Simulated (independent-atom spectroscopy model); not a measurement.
**X-ray reflectivity of LiNbO₃ / V / SrTiO₃**

Model calculation of the specular X-ray reflectivity by Parratt recursion with Névot-Croce roughness and Henke factors; no beam divergence or background; θ is the grazing angle of incidence, not 2θ. Photon energy 17479.3 eV; layers from the top.

```
 layer  density (g/cm³)  thickness (nm)  roughness of its top (nm)
LiNbO₃             4.28            3.33                       0.43
     V             6.07            3.77                       0.87
SrTiO₃             5.12       substrate                       0.36
```

(θ (°), log₁₀ R): (0.100, -0.01), (0.150, -0.38), (0.200, -1.33), (0.250, -2.17), (0.300, -3.34), (0.350, -3.56), (0.400, -3.24), (0.450, -3.29), (0.500, -3.56), (0.550, -3.94), (0.600, -4.17), (0.650, -4.18), (0.700, -4.22), (0.750, -4.42), (0.800, -4.80), (0.850, -5.32), (0.900, -5.42), (0.950, -5.25), (1.000, -5.27), (1.050, -5.49), (1.100, -5.92), (1.150, -6.36), (1.200, -6.23), (1.250, -6.11), (1.300, -6.20), (1.350, -6.51), (1.400, -7.07), (1.450, -7.42), (1.500, -7.12), (1.550, -7.04), (1.600, -7.19), (1.650, -7.61), (1.700, -8.38), (1.750, -8.41), (1.800, -8.04), (1.850, -8.02), (1.900, -8.26), (1.950, -8.82)

The reflectivity stays below one half from 0.15° on. Away from its ends the grid shows 5 minima deeper than 0.02 in log₁₀ R, and log₁₀ R is -8.8 at 1.95°.
